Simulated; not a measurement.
hypothetical YSi (rock salt)

```
CELL_PARAMETERS angstrom
      0.00000     2.91708     2.91708
      2.91708     0.00000     2.91708
      2.91708     2.91708     0.00000
ATOMIC_POSITIONS crystal
  Si 0.00000 0.00000 0.00000
  Y  0.50000 0.50000 0.50000
```

E(V) scan at fixed shape, V₀ the volume above. Symmetry pins the atoms to their sites.

These are r2SCAN (plane waves to 500 eV, PAW, scalar-relativistic) values and carry that method's errors. k mesh 15×15×15 (Γ-centred), Fermi-Dirac smearing 0.05 eV. E stands for the smeared free energy. Compression counts positive. YSi is run without spin polarisation. YSi was placed on the rocksalt prototype; in this space group it isn't among the measured cells at hand, so it is a hypothetical phase, unless it forms under other conditions. YSi was relaxed with its symmetry unable to fall. The zero of ΔE is the relaxed starting cell. The last digit holds for this mesh only.

| V (Å³/atom) | ΔE (meV/atom) |
|---|---|
| 23.333 | withheld |
| 23.705 | 11.6 |
| 24.078 | 5.1 |
| 24.450 | 1.3 |
| 24.822 | 0.0 |
| 25.195 | 1.1 |
| 25.567 | 4.4 |
| 25.939 | 9.8 |
| 26.312 | 17.2 |

Task: Fit a third-order Birch-Murnaghan form (E₀, V₀, B₀, B₀′ free) to the given rows and predict ΔE at V = 23.333.

Result: Least squares on the 8 given rows: ΔE = E₀ + (9V₀B₀/16)·y²·[2 + (B₀′ − 4)y], y = (V₀/V)^(2/3) − 1, with V₀ = 24.835 Å³/atom, B₀ = 67.87 GPa (160.2 GPa = 1 eV/Å³; the term in eV is multiplied by 1000), B₀′ = 3.08, E₀ = 0.01 meV/atom; root-mean-square residual 0.01 meV/atom. At 23.333 the fit gives 20.9 meV/atom; the calculation gives 21.1 meV/atom, so the extrapolation is off by -0.2 (-0.9 %). Rounding the rows to 0.1 meV/atom can by itself cause a miss of this size, and it leaves B₀′ uncertain, so the miss doesn't show a failure of the Birch-Murnaghan form. For the pressure the fit gives 4.7 GPa against the computed 4.7 GPa.

(A scan under strain: stresses follow from slopes of the energy per volume, elastic moduli from its curvatures.)
